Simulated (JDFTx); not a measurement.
SnPt(0001) slab cut from bulk SnPt (space group P6_3/mmc, indices of the conventional cell, lattice of the Materials Project entry mp-19856, not re-optimised): 7 atoms in 7 planes, a 1x1 cell of 14.87 Å² (|a| = 4.144, |b| = 4.144 Å), 8.0 Å between the outermost planes, Pt outermost, slab composition Sn3Pt4, cell height 24.2 Å, 6×6×1 k mesh, Fermi smearing 0.01 Ha, no spin polarisation. Whether this polymorph is the ambient one wasn't checked.

Profiles through the double layer of this slab, charged, in CANDLE, water, 1 M KF; PBE, GBRV ultrasoft potentials, plane waves to 20/100 Ha, JDFTx (a modified build). z is the height above the outermost atoms, φ the plane-averaged electrostatic potential energy of an electron (zero in the bulk liquid), ρ_b the bound charge of solvent and ions, s the cavity shape function (0 in the solid, 1 in the liquid).

```
z (Å)  n (e/Å³)     s  φ (eV)  ρ_b (10⁻³ e/Å³)
-----  --------  ----  ------  ---------------
0.82     0.1805  0.00  -1.120            -0.10
1.28     0.0366  0.00  -1.028            -2.43
1.74     0.0084  0.02  -0.341            -8.94
2.20     0.0020  0.15  -0.087            -3.44
2.66     0.0005  0.43  -0.055             0.01
3.12     0.0001  0.72  -0.043             0.03
3.58     0.0000  0.94  -0.036             0.00
4.04     0.0000  1.00  -0.031            -0.01
4.50     0.0000  1.00  -0.026            -0.01
4.96     0.0000  1.00  -0.023            -0.01
5.43     0.0000  1.00  -0.019            -0.01
5.89     0.0000  1.00  -0.017            -0.01
6.35     0.0000  1.00  -0.014            -0.01
6.81     0.0000  1.00  -0.012            -0.01
7.27     0.0000  1.00  -0.011            -0.01
7.73     0.0000  1.00  -0.009            -0.01
```

Task: Is the electrode positively or negatively charged, and roughly by how much?

Result: Positively: σ = 11.1 μC/cm² per face. The liquid's bound charge is of the opposite sign overall, and far from the surface φ decays with the screening length (3.0 Å).
